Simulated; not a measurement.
Total density of states per atom from the unnamed program at the r²SCAN+D4 level (PAW), in 0.25 eV bins, energy from the Fermi level:

(E (eV), states/eV/atom): (-7.35, 0.00); (-7.10, 0.14); (-6.85, 0.17); (-6.60, 0.19); (-6.35, 0.60); (-6.10, 1.39); (-5.85, 0.72); (-5.60, 1.15); (-5.35, 1.15); (-5.10, 1.00); (-4.85, 0.98); (-4.60, 0.40); (-4.35, 0.97); (-4.10, 3.14); (-3.85, 3.02); (-3.60, 0.91); (-3.35, 0.95); (-3.10, 1.39); (-2.85, 1.22); (-2.60, 1.31); (-2.35, 2.12); (-2.10, 2.02); (-1.85, 1.41); (-1.60, 1.69); (-1.35, 1.48); (-1.10, 3.42); (-0.85, 2.61); (-0.60, 1.52); (-0.35, 1.81); (-0.10, 2.93); (0.15, 0.44); (0.40, 0.30); (0.65, 0.44); (0.90, 0.49); (1.15, 0.24); (1.40, 0.22); (1.65, 0.21); (1.90, 0.21); (2.15, 0.28); (2.40, 0.30); (2.65, 0.31); (2.90, 0.34); (3.15, 0.38); (3.40, 0.43); (3.65, 0.29); (3.90, 0.39); (4.15, 0.34); (4.40, 0.32); (4.65, 0.37)

Which of these materials gives this?
(A) Ag, buckled honeycomb layer
(B) Au2Ir, P6/mmm layer
(C) AgPt2, P6/mmm layer
(D) Ag2Rh, P6/mmm layer

C, AgPt2, P6/mmm layer

The layer was typed in or built on a layer type; whether it exists free-standing was not checked. It is flat by the symmetry kept. Symmetry was held in the r²SCAN+D4 relaxation; its stability against distortions is not shown here. No spin polarisation was allowed. The pairwise dispersion correction was not fitted to metals. Spin–orbit coupling is left out wherever it is not named.

Potentials: the later of the program's two PAW sets.
